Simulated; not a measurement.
Task: YAs (rock salt, space group No. 225) is relaxed with the unnamed program at the PBE level (PAW). What lattice parameters of the conventional cell result?

Result: a = 5.825 Å.

Task: Is it a metal or does it have a gap at this level?

Result: No gap at this level.

Space group Fm-3m (rock salt). The workflow started from an entry of the Crystallography Open Database (COD). Its standing as an ambient phase is unchecked. Symmetry was held in the PBE relaxation; whether a distortion lowers the energy is not shown. The run is not spin-polarised. Spin–orbit coupling is left out wherever it is not named.

Potentials: the later of the program's two PAW sets.
